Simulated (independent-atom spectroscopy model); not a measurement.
X-ray reflectivity of VO₂ / IrO₂ / Ag / CeO₂ / Al₂O₃

Model calculation of the specular X-ray reflectivity by Parratt recursion with Névot-Croce roughness and Henke factors; no beam divergence or background; θ is the grazing angle of incidence, not 2θ. Photon energy 8047.8 eV; layers from the top.

```csv
layer,density (g/cm³),thickness (nm),roughness of its top (nm)
VO₂,4.41,5.51,0.27
IrO₂,10.86,7.09,0.6
Ag,9.82,36.7,0.2
CeO₂,6.39,8.98,0.18
Al₂O₃,3.95,substrate,0.42
```

(θ (°), log₁₀ R): (0.070, -0.01), (0.090, -0.01), (0.110, -0.02), (0.130, -0.02), (0.150, -0.03), (0.170, -0.03), (0.190, -0.03), (0.210, -0.04), (0.230, -0.05), (0.250, -0.05), (0.270, -0.06), (0.290, -0.07), (0.310, -0.09), (0.330, -0.10), (0.350, -0.13), (0.370, -0.16), (0.390, -0.22), (0.410, -0.35), (0.430, -0.66), (0.450, -1.07), (0.470, -1.60), (0.490, -1.77), (0.510, -2.21), (0.530, -2.81), (0.550, -2.18), (0.570, -2.11), (0.590, -2.70), (0.610, -2.28), (0.630, -1.96), (0.650, -2.23), (0.670, -2.50), (0.690, -2.05), (0.710, -2.03), (0.730, -2.36), (0.750, -2.35), (0.770, -2.13), (0.790, -2.18), (0.810, -2.40), (0.830, -2.47), (0.850, -2.36), (0.870, -2.33), (0.890, -2.49), (0.910, -2.77), (0.930, -2.68), (0.950, -2.51), (0.970, -2.67), (0.990, -3.22), (1.010, -3.10), (1.030, -2.78), (1.050, -2.93), (1.070, -3.78), (1.090, -3.63), (1.110, -3.15), (1.130, -3.32), (1.150, -4.33), (1.170, -4.19), (1.190, -3.68), (1.210, -3.93), (1.230, -5.02), (1.250, -4.35)

The reflectivity stays below one half from 0.41° on. Away from its ends the grid shows 10 minima deeper than 0.02 in log₁₀ R, and log₁₀ R is -4.4 at 1.25°. Above the critical angle this step would barely resolve the fastest fringes.
